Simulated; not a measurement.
An input:

Input:
```yaml
crystal:
  lattice:
    - [0.0, 2.2994295127, 2.2994295127]
    - [2.2994295127, 0.0, 2.2994295127]
    - [2.2994295127, 2.2994295127, 0.0]
  atoms:
    - { symbol: Ce, position: [0.0, 0.0, 0.0] }
kpoints:
  mp_grid: { grid: [15, 15, 15] }
basis: { xc_grid: 2 }
hamiltonian:
  xc: pbe
  dispersion: d3bj
  pseudopotentials: { paw: { folder: ./paw }, kind: paw }
scf:
  occupations: { method: gaussian, width: 0.1 }
relax:
  f_tol: 0.01
  max_steps: 60
  cell: { stress_tol: 0.008 }
output: { eigenvalues: true }
```

Question: How many symmetry operations and irreducible k-points will the run report?

Answer: 48 operations, 120 of 3375 k-points.

Question: With a cutoff of 420 eV, how many plane waves at Γ?

Answer: 531.

It took about 8 core-seconds (a rough figure) on shared server cores.

Space group Fm-3m (fcc (Cu type)). The PBE+D3(BJ) relaxation kept the symmetry of its start. The run is not spin-polarised. The 4f shell is in the valence. No Hubbard U is applied. The pairwise dispersion correction was not fitted to metals. Scalar-relativistic: spin–orbit coupling is off unless named, which matters more the heavier the elements.

Potentials: the earlier of the program's two PAW sets.

The program is a plane-wave DFT code.
